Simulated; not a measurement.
La$_{2}$O$_{3}$ (La2O3 type, P-3m1) at seven volumes, the unnamed program at the PBE level (PAW), shape and atoms relaxed at each. One row is withheld.

```json
[
 {"V (Å³/atom)": "15.145", "P (GPa)": "12.17", "gap on the k-mesh (eV)": "3.93"},
 {"V (Å³/atom)": "15.644", "P (GPa)": "7.54", "gap on the k-mesh (eV)": "3.91"},
 {"V (Å³/atom)": "16.143", "P (GPa)": "3.52", "gap on the k-mesh (eV)": "3.89"},
 {"V (Å³/atom)": "16.643", "P (GPa)": "0.00", "gap on the k-mesh (eV)": "3.86"},
 {"V (Å³/atom)": "17.142", "P (GPa)": "-3.05", "gap on the k-mesh (eV)": "3.84"},
 {"V (Å³/atom)": "17.641", "P (GPa)": "?", "gap on the k-mesh (eV)": "?"},
 {"V (Å³/atom)": "18.140", "P (GPa)": "-7.94", "gap on the k-mesh (eV)": "3.73"}
]
```

Fit the shown pressures and predict the withheld one.

P = (3/2)B₀(x^(7/2) − x^(5/2))[1 + (3/4)(B′ − 4)(x − 1)] with x = (V₀/V)^(2/3). Least squares on the six rows gives V₀ = 16.644 Å³/atom, B₀ = 108 GPa, B′ = 3.71. At V = 17.641, x = 0.9620 and P = -5.64 GPa. The run itself gave -5.67 GPa.

Do the same for the gap.

A parabola in y = ln(V/V₀) gives E_g = 3.86 + (-1.1)y + (-5)y² eV; at y = 0.0582 that is 3.78 eV. The run gave 3.80 eV.

The cell was relaxed with PBE under the symmetry of its start. Scalar-relativistic: spin–orbit coupling is off unless named, which matters more the heavier the elements.

Potentials: the earlier of the program's two PAW sets.
